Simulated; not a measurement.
# Hf: stiffness from a series of strains

```xyz
2
Lattice="3.1967 0.0000 0.0000 -1.5983 2.7684 0.0000 0.0000 0.0000 5.0578" Properties=species:S:1:pos:R:3 pbc="T T T"
Hf    0.0000    1.8456    1.2645
Hf    1.5983    0.9228    3.7934
```

Atom numbers follow the list: Hf1, Hf2.

Conventional cell: a = 3.197 Å, b = 3.197 Å, c = 5.058 Å, α = 90.00°, β = 90.00°, γ = 120.00°. Around Hf (atom 1) lie 12 Hf at 3.13 to 3.20 Å.

The cell comes from COD entry 9008501, which wasn't checked; take it as a given geometry.

No spin–orbit coupling, which matters for the heavy atoms here.

These are results of an electronic-structure code, DFT, PBEsol, all-electron LAPW, scalar-relativistic, not measurements.

Sampling and basis: a Γ-centred 13×13×7 k mesh, Fermi–Dirac smearing of 0.05 eV, basis error target 0.5 meV/atom, no spin polarisation.

The strain is applied along the Cartesian axes of the cell as listed (the other components stay zero). Fractional coordinates are held (clamped ions).

σ is the change of stress from the unstrained cell, whose pressure is -3.70 GPa (positive in compression); in σ tension is positive, so slopes are stress–strain coefficients at that pressure. In a metal the k mesh adds noise.

Only quantities that a quadratic follows smoothly over the whole series are listed; rougher ones are left out.

| εzz | σzz (GPa) | σxx (GPa) |
| --- | --- | --- |
| -0.0200 | -4.13 | -1.31 |
| 0.0000 | 0.00 | 0.00 |
| 0.0100 | 1.84 | 0.61 |
| 0.0200 | 3.53 | 1.20 |

Question: Fit the series and read off the stiffness at zero strain.

Answer: Least-squares fits y = p0 + p1 x + p2 x² to the rows give σzz (GPa): p1 = 191, p2 = -750; σxx (GPa): p1 = 62.7, p2 = -130. So C33 = 191 GPa and C13 = 63 GPa, for these axes.

Question: One run, at εzz = -0.0100, is withheld. Predict its row.

Answer: The fits give -1.99, -0.64; the run gave -2.00, -0.64.

Time and hardware: 5 timed runs behind this (inputs of 2 atoms) took 34 to 43 s of wall time each (median 42 s), on one thread of Arm Neoverse V2 or Intel Xeon Platinum 8488C (Sapphire Rapids). Launch command: `dft run input.yaml --threads 1 --pin off --max-ram 3072MiB --backend cpu --events-out ev --progress --plain --runs-dir out`. The hosts were shared, and the program was a development build.
